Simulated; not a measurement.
Relaxed-ion elastic tensor of ZrW$_{2}$ (cubic Laves (MgCu2 type), Fd-3m) in GPa (Voigt order), PBE (plane waves, PAW); density 13.59 g/cm³, 18.68 Å³ per atom.

```tsv
	1	2	3	4	5	6
1	313	163	163	0.0	0.0	0.0
2	163	313	163	0.0	0.0	0.0
3	163	163	313	0.0	0.0	0.0
4	0.0	0.0	0.0	95.5	0.0	0.0
5	0.0	0.0	0.0	0.0	95.5	0.0
6	0.0	0.0	0.0	0.0	0.0	95.5
```

Question: Is the crystal mechanically stable?

Answer: Yes: the smallest eigenvalue of C is 95.5 GPa.

Question: Work out the Voigt, Reuss and Hill averages.

Answer: K_V = 213, K_R = 213, K_H = 213; G_V = 87.2, G_R = 85.9, G_H = 86.6 GPa.

Question: Give Young's modulus, Poisson's ratio, Pugh's ratio and the universal anisotropy index.

Answer: E = 9KG/(3K + G) = 229 GPa; ν = 0.32; K/G = 2.46 (ductile by the Pugh limit of 1.75); A_U = 5G_V/G_R + K_V/K_R − 6 = 0.07.

Question: Estimate the sound speeds and the Debye temperature.

Answer: v_l = √((K + 4G/3)/ρ) = 4920 m/s, v_t = √(G/ρ) = 2520 m/s, mean 2830 m/s; Θ = (h/k)(3n/4πV)^(1/3) v_m = 317 K.

Question: Give the Zener ratio and Young's modulus along [100], [110] and [111].

Answer: A = 2C44/(C11 − C12) = 1.28; 1/E = S11 − 2(S11 − S12 − S44/2)Γ with Γ = 0, 1/4, 1/3 gives 201, 235, 249 GPa.

The workflow started from a Materials Project entry (that database holds measured and hypothetical structures alike); the Crystallography Open Database files this formula in space group No. 227, but the cells were not matched. Whether it is the stable phase at ambient conditions was not checked. The PBE relaxation kept the symmetry of its start; of distortions, only those at the zone centre were tested. The run is not spin-polarised. As this level gives no gap, shear constants depend on the k-mesh and smearing (Fermi–Dirac, 0.1 eV here). Spin–orbit coupling is left out wherever it is not named.

Potentials: the later of the program's two PAW sets.
